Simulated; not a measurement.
CoP:
```
CELL_PARAMETERS angstrom
      2.76728     0.00000     0.00000
      0.00000     2.76728     0.00000
      0.00000     0.00000     2.76728
ATOMIC_POSITIONS crystal
  Co 0.00000 0.00000 0.00000
  P  0.50000 0.50000 0.50000
```

Relaxed with PBEsol. Special points in fractions of this cell's reciprocal vectors: Γ (0.000, 0.000, 0.000); X (0.000, 0.500, 0.000); M (0.500, 0.500, 0.000); R (0.500, 0.500, 0.500).

Problem. List the band energies nearest the Fermi level at these points for the unnamed program at the PBEsol level (PAW).

Solution. In eV from the Fermi level; about four levels below and three above (degenerate sets whole), none deeper than 8.9 eV; points with the same levels are listed once.

| k | below | above |
|---|---|---|
| Γ | -3.73 -3.73 -1.21 -1.21 -1.21 | 0.66 0.66 0.66 |
| X | -2.97 -2.97 -2.87 -1.04 -0.20 | 5.23 5.23 6.25 |
| M | -3.90 -2.07 -2.07 -0.36 | 0.40 2.04 4.29 |
| R | -6.87 -6.87 -6.87 -6.59 -0.31 -0.31 | 1.25 1.25 1.25 |

Space group Pm-3m (CsCl type). A made-up cell: these elements were put on the sites of a structure type; neither database checked (COD, Materials Project) lists it. COD files the formula under space group No. 62, so this cell is another polymorph or a model. Whether it is the stable phase at ambient conditions was not checked. The PBEsol relaxation kept the symmetry of its start; of distortions, only those at the zone centre were tested. The workflow began spin-polarised and lost its moments.

Potentials: the earlier of the program's two PAW sets. The files were generated under PBE; for other functionals the program regenerates the frozen cores, and for LDA and PBEsol the local potential too.
